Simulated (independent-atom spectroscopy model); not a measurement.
Angle-resolved photoemission from 2.8 nm ZrN on Al₂O₃

Simulated: angle-resolved photoelectron peak ratio of a uniform film on a substrate, with effective attenuation lengths from TPP-2M inelastic mean free paths (nominal band gaps) corrected for elastic scattering by the single-scattering albedo, Dirac-Hartree-Slater cross sections, magic-angle geometry in the dipole approximation. Angles are from the surface normal. Film ZrN (6.76 g/cm³) on Al₂O₃ (3.95 g/cm³), photon energy 9251.7 eV, peaks Zr 2s (film) and Al 1s (substrate).

Attenuation lengths: 7.86 nm for the film peak in the film, 8.87 nm for the substrate peak in the film and 12.7 nm in the substrate.

The ratio is R = R∞·[1 − exp(−d/(L_f cos θ))]/exp(−d/(L_s cos θ)), with L_f and L_s the first two lengths and R∞ = 1.719 the ratio of the bulk signals, which holds the third.

| emission angle (°) | film/substrate ratio |
| --- | --- |
| 0 | 0.706 |
| 10 | 0.719 |
| 20 | 0.759 |
| 30 | 0.835 |
| 40 | 0.965 |
| 45 | 1.06 |
| 50 | 1.20 |
| 55 | 1.38 |
